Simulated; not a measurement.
AlGaAs₂:
```xyz
4
Lattice="4.0108 0.0000 0.0000 0.0000 4.0108 0.0000 0.0000 0.0000 5.6596" Properties=species:S:1:pos:R:3 pbc="T T T"
Ga     0.0000     0.0000     0.0000
As     2.0054     0.0000     1.4162
Al     2.0054     2.0054     2.8298
As     0.0000     2.0054     4.2433
```

Relaxed with PBEsol. Special points in fractions of this cell's reciprocal vectors: Γ (0.000, 0.000, 0.000); X (0.000, 0.500, 0.000); M (0.500, 0.500, 0.000); Z (0.000, 0.000, 0.500); R (0.000, 0.500, 0.500); A (0.500, 0.500, 0.500).

### Question
List the band energies nearest the valence-band maximum at these points for the unnamed program at the PBEsol level (PAW).

### Answer
In eV from the valence-band maximum; about four levels below and three above (degenerate sets whole), none deeper than 8.9 eV; points with the same levels are listed once.

```csv
k,below,above
Γ,-2.42 -2.42 -0.04 0.00 0.00,1.01 1.41 2.08
X,-3.12 -3.11 -1.07 -1.04,2.86 3.13 5.55
M,-2.43 -2.41 -2.41 -2.38,1.36 1.36 1.44
Z,-1.62 -1.62 -1.40 -1.40,1.98 2.38 3.43
R,-1.01 -1.01 -0.94 -0.92,1.02 1.99 4.46 4.46
A,-3.44 -3.27 -3.08 -3.08,4.40 4.40 4.80
```

Space group P-4m2. The start of the workflow was typed in or built on a structure type; neither database checked (COD, Materials Project) lists it. Its standing as an ambient phase is unchecked. The PBEsol relaxation kept the symmetry of its start; its stability against distortions is not shown here. Spin–orbit coupling is left out wherever it is not named.

Potentials: the earlier of the program's two PAW sets. The files were generated under PBE; for other functionals the program regenerates the frozen cores, and for LDA and PBEsol the local potential too.
